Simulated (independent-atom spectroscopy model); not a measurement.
Calculated: angle-resolved photoelectron peak ratio of a uniform film on a substrate, with effective attenuation lengths from TPP-2M inelastic mean free paths (nominal band gaps) corrected for elastic scattering by the single-scattering albedo, Dirac-Hartree-Slater cross sections, magic-angle geometry in the dipole approximation. Angles are from the surface normal. Film Al₂O₃ (3.83 g/cm³) on SiC (3.21 g/cm³), photon energy 1253.6 eV, peaks O 1s (film) and C 1s (substrate).

Attenuation lengths: 1.64 nm for the film peak in the film, 2.11 nm for the substrate peak in the film and 1.93 nm in the substrate.

Task: The model is R = R∞·[1 − exp(−d/(L_f cos θ))]/exp(−d/(L_s cos θ)), with L_f and L_s the lengths of the film and substrate peaks in the film, and R∞ = 3.424 the ratio of the two bulk signals. How thick is the film?

```
emission angle (°)  film/substrate ratio
                 0                  1.24
                10                  1.26
                20                  1.33
                30                  1.46
                40                  1.67
                45                  1.83
                50                  2.05
                55                  2.34
```

Result: d = 0.54 nm. At normal emission 1 − exp(−d/L_f) = 0.281 and exp(−d/L_s) = 0.774, which gives R ≈ 1.24.
